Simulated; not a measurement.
Input:

V$_{2}$Ge:
```cif
data_Ge2V4
_chemical_formula_sum 'Ge2 V4'
_space_group_name_H-M_alt 'P 1'
_space_group_IT_number 1
_cell_length_a 4.33318
_cell_length_b 4.33318
_cell_length_c 5.08029
_cell_angle_alpha 90.000
_cell_angle_beta 90.000
_cell_angle_gamma 120.000
loop_
_space_group_symop_operation_xyz
  'x, y, z'
loop_
_atom_site_label
_atom_site_type_symbol
_atom_site_fract_x
_atom_site_fract_y
_atom_site_fract_z
_atom_site_occupancy
Ge1 Ge 0.33333 0.66667 0.25000 1
Ge2 Ge 0.66667 0.33333 0.75000 1
V1 V 0.00000 0.00000 0.00000 1
V2 V 0.00000 0.00000 0.50000 1
V3 V 0.33333 0.66667 0.75000 1
V4 V 0.66667 0.33333 0.25000 1
```
The run is spin-polarised.

This is the PBE-relaxed structure.

All from PBE in a plane-wave PAW code, unless another level is named. Give the magnetic order.

ferromagnetic, but only marginally. The net moment is 0.16 μB per cell on the final 11×11×8 k-mesh, against 1.05 μB on the 9×9×7 mesh (at a slightly larger volume) used to compare the starts. It is not converged in the mesh, and the antiferromagnetic and non-magnetic solutions lie too close in energy for these meshes to settle the order.

Space group P6_3/mmc. The cell is a constructed one: a structure type filled with these elements; neither database checked (COD, Materials Project) lists it. Its standing as an ambient phase is unchecked. Symmetry was held in the PBE relaxation; whether a distortion lowers the energy is not shown. The final state is ferromagnetic, chosen from 5 collinear starts compared on coarse meshes (ties went to the first, and starts can fall back to one state), not a proven ground state.

Potentials: the later of the program's two PAW sets.
